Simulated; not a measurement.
MgSe:
```yaml
crystal:
  lattice:
    - [0.00000, 2.73606, 2.73606]
    - [2.73606, 0.00000, 2.73606]
    - [2.73606, 2.73606, 0.00000]
  atoms:
    - { symbol: Mg, position: [0.50000, 0.50000, 0.50000] }
    - { symbol: Se, position: [0.00000, 0.00000, 0.00000] }
```

Relaxed with r²SCAN. Special points in fractions of this cell's reciprocal vectors: Γ (0.000, 0.000, 0.000); X (0.500, 0.000, 0.500); U (0.625, 0.250, 0.625); K (0.375, 0.375, 0.750); L (0.500, 0.500, 0.500); W (0.500, 0.250, 0.750).

**Question.** List the band energies nearest the valence-band maximum at these points for r²SCAN (plane waves, PAW).

**Answer.** In eV from the valence-band maximum; about four levels below and three above (degenerate sets whole), none deeper than 8.9 eV; points with the same levels are listed once.

| k | below | above |
|---|---|---|
| Γ | 0.00 0.00 0.00 | 3.44 8.03 8.03 8.03 |
| X | -4.26 -1.79 -1.79 | 2.48 4.56 12.75 |
| U | -3.76 -3.28 -1.44 | 3.69 6.91 9.66 |
| L | -4.91 -0.60 -0.60 | 4.52 6.72 6.72 |
| W | -3.30 -3.30 -2.47 | 5.15 7.72 8.24 8.24 |

Space group Fm-3m (rock salt). Symmetry was held in the r²SCAN relaxation. The volume moved by -30 % from the start of the relaxation. Spin–orbit coupling is left out wherever it is not named.

Potentials: the later of the program's two PAW sets.
